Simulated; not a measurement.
AgW:
```cif
data_AgW
_chemical_formula_sum 'Ag1 W1'
_space_group_name_H-M_alt 'P 1'
_space_group_IT_number 1
_cell_length_a 3.72408
_cell_length_b 3.72408
_cell_length_c 3.72408
_cell_angle_alpha 60.000
_cell_angle_beta 60.000
_cell_angle_gamma 60.000
loop_
_space_group_symop_operation_xyz
  'x, y, z'
loop_
_atom_site_label
_atom_site_type_symbol
_atom_site_fract_x
_atom_site_fract_y
_atom_site_fract_z
_atom_site_occupancy
Ag1 Ag 0.00000 0.00000 0.00000 1
W1 W 0.50000 0.50000 0.50000 1
```

Relaxed with PBEsol.

Task: Decompose the optical modes at the zone centre into irreducible representations, and say which are infrared and Raman allowed.

Result: Point group m-3m: Γ_opt = T1u. Infrared: T1u. Raman: none.

Task: Assign frequencies (DFPT, PBEsol in a plane-wave PAW code).

Result: T1u 151 cm⁻¹.

Space group Fm-3m (rock salt). The start of the workflow was typed in or built on a structure type; neither database checked (COD, Materials Project) lists it. Whether it is the stable phase at ambient conditions was not checked. The PBEsol relaxation kept the symmetry of its start. At this level the phase is mechanically unstable. The run is not spin-polarised. Its formation energy is positive at this level, so the cell may be metastable or incomplete. As this level gives no gap, phonon frequencies hold no LO–TO term and depend on the k-mesh and smearing (Fermi–Dirac, 0.1 eV here). Scalar-relativistic: spin–orbit coupling is off unless named, which matters more the heavier the elements.

Potentials: the earlier of the program's two PAW sets. The files were generated under PBE; for other functionals the program regenerates the frozen cores, and for LDA and PBEsol the local potential too.
